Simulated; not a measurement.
Ti4P3 in space group I-43d (No. 220; P on 12a, Ti on 16c) at seven volumes, LDA (plane waves, PAW), atoms relaxed at each in a fixed cubic cell. One row is withheld.

| V (Å³/atom) | P (GPa) |
|---|---|
| 12.547 | 20.07 |
| 12.961 | 12.31 |
| 13.374 | ? |
| 13.788 | 0.00 |
| 14.202 | -4.85 |
| 14.615 | -8.98 |
| 15.029 | -12.50 |

Q: Fit the shown pressures and predict the withheld one.

A: P = (3/2)B₀(x^(7/2) − x^(5/2))[1 + (3/4)(B′ − 4)(x − 1)] with x = (V₀/V)^(2/3). Least squares on the six rows gives V₀ = 13.788 Å³/atom, B₀ = 174 GPa, B′ = 4.24. At V = 13.374, x = 1.0205 and P = 5.66 GPa. The run itself gave 5.69 GPa.

The workflow started from an entry of the Crystallography Open Database (COD). Its standing as an ambient phase is unchecked. The cell was relaxed with LDA under the symmetry of its start; of distortions, only those at the zone centre were tested. The run is not spin-polarised.

Potentials: the later of the program's two PAW sets.
